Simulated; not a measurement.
An input (plane waves, PAW) for RaBr2 (MoSi2-type structure) that has something wrong with it:

```yaml
crystal:
  lattice:
    - [-2.2218790752, 2.2218790752, 5.3367475727]
    - [2.2218790752, -2.2218790752, 5.3367475727]
    - [2.2218790752, 2.2218790752, -5.3367475727]
  atoms:
    - { symbol: RAx, position: [0.0, 0.0, 0.0] }
    - { symbol: Br, position: [0.3425894812, 0.3425894812, 0.0] }
    - { symbol: Br, position: [0.6574105188, 0.6574105188, 0.0] }
basis:
  ecutwfc: 600
  ecutrho_ratio: 5
kpoints:
  mp_grid: { grid: [8, 8, 8] }
hamiltonian:
  xc: pbe
scf:
  occupations: { method: gaussian, width: 0.05 }
  max_iter: 80
output:
  forces: true
  stress: true
```

Launched as:
```sh
dft run input.yaml --threads 2 --pin off --max-ram 3072MiB --backend cpu --events-out ev --progress --plain --runs-dir out
```

Problem. What is wrong with it?

Solution. An unknown element. Against the sound input: crystal.atoms[0].symbol: "Ra" → "RAx" (the cap on iterations is only a precaution).

What the program printed:

```
Error: YAML parse error: error: line 7 column 17: `RAx` is not an element symbol (H … Og, case-exact)
```

The input was refused before any iteration. It ran for 0.02 s on 2 threads of Intel(R) Xeon(R) Platinum 8259CL CPU @ 2.50GHz (Skylake/Cascade Lake) (shared host), peak memory 0.08 GiB. The run before the change (PBE, 600 eV, 8×8×8 mesh) gave:

| run | P (GPa) | gap on the mesh (eV) | cell moment (μB) | largest force component (eV/Å) |
| --- | --- | --- | --- | --- |
| sound | 0.0 | 2.83 | – | 0.001 |

The start was a prototype's sites filled with these elements, not a measured cell.

Of that run: Kohn–Sham gaps of semilocal functionals lie under measured ones, often by a third or more.
